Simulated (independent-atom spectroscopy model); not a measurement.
**Angle-resolved photoemission from 3.4 nm TiN on SiC**

Calculated: angle-resolved photoelectron peak ratio of a uniform film on a substrate, with effective attenuation lengths from TPP-2M inelastic mean free paths (nominal band gaps) corrected for elastic scattering by the single-scattering albedo, Dirac-Hartree-Slater cross sections, magic-angle geometry in the dipole approximation. Angles are from the surface normal. Film TiN (4.98 g/cm³) on SiC (3.21 g/cm³), photon energy 1486.7 eV, peaks Ti 2p3/2 (film) and C 1s (substrate).

Attenuation lengths: 1.68 nm for the film peak in the film, 1.91 nm for the substrate peak in the film and 2.32 nm in the substrate.

The ratio is R = R∞·[1 − exp(−d/(L_f cos θ))]/exp(−d/(L_s cos θ)), with L_f and L_s the first two lengths and R∞ = 3.734 the ratio of the bulk signals, which holds the third.

```
emission angle (°)  film/substrate ratio
                 0                  19.2
                10                  19.8
                20                  21.9
                30                  26.3
                40                  35.3
                45                  43.5
                50                  56.7
                55                  80.3
```
